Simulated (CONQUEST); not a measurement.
Band structure of WSe2 (P6_3/mmc, 12 atoms in the cell; from Materials Project mp-1821, lattice scaled a little).

```
CELL_PARAMETERS angstrom
      3.37803     0.00000     0.00000
      0.00000     5.85092     0.00000
      0.00000     0.00000    13.97759
ATOMIC_POSITIONS crystal
  W  0.50000 0.16667 0.75000
  W  0.00000 0.33333 0.25000
  W  0.00000 0.66667 0.75000
  W  0.50000 0.83333 0.25000
  Se 0.00000 0.33333 0.87100
  Se 0.50000 0.16667 0.12900
  Se 0.50000 0.16667 0.37100
  Se 0.00000 0.33333 0.62900
  Se 0.50000 0.83333 0.87100
  Se 0.00000 0.66667 0.12900
  Se 0.00000 0.66667 0.37100
  Se 0.50000 0.83333 0.62900
```

Level of theory: PBE, numerical atomic orbitals double-zeta with polarisation (the shipped basis), PseudoDojo norm-conserving potentials made for PBE run with CONQUEST.

Settings: basis = DZP; Diag.MPMeshX, Y, Z = 5 3 2; potentials = PseudoDojo norm-conserving PBE; Grid.GridCutoff = 140 Ha; DM.SolutionMethod = diagon; Diag.kT = 0.000367 Ha; Diag.GammaCentred = true; minE.SCTolerance = 1.0e-06; SC.MaxIters = 100; SC.LinearMixingFactor = 0.3; AtomMove.TypeOfRun = static.

Spin-orbit coupling is left out, which matters for bands and gaps with elements this heavy. The program uses no crystal symmetry, so grid and mesh can part values that symmetry would make equal. The atom-centred basis is finite, which shifts total energies, pressures and forces against plane waves. The structure comes from a collection of computed structures, made at another level of theory; the collection holds predicted forms beside known ones. Its lattice was then scaled.

Question: Predict the gap along the standard path.

Answer: The gap along the path of this cell's zone is 1.24 eV.

Points are given in units of this cell's reciprocal vectors. Levels in eV from the top of the valence band on the path, bands 89 to 93:
```tsv
point	89	90	91	92	93
Γ (0 0 0)	-1.13	-1.06	-0.68	0.00	1.96
X (0.5 0 0)	-0.69	-0.69	-0.63	-0.63	1.60
S (0.5 0.5 0)	-1.13	-1.13	-1.06	-1.06	1.96
Y (0 0.5 0)	-1.06	-1.06	-0.99	-0.99	1.52
Z (0 0 0.5)	-1.09	-1.09	-0.19	-0.19	1.96
U (0.5 0 0.5)	-0.66	-0.66	-0.66	-0.66	1.77
R (0.5 0.5 0.5)	-1.09	-1.09	-1.09	-1.09	1.96
T (0 0.5 0.5)	-1.00	-1.00	-1.00	-1.00	1.79
```

Higher empty bands are left out: an atom-centred basis made for the valence describes them poorly.

The labels belong to the zone of the cell as typed, which is larger than the primitive one, so the bands are folded: a gap that looks direct here can be indirect in the primitive zone.
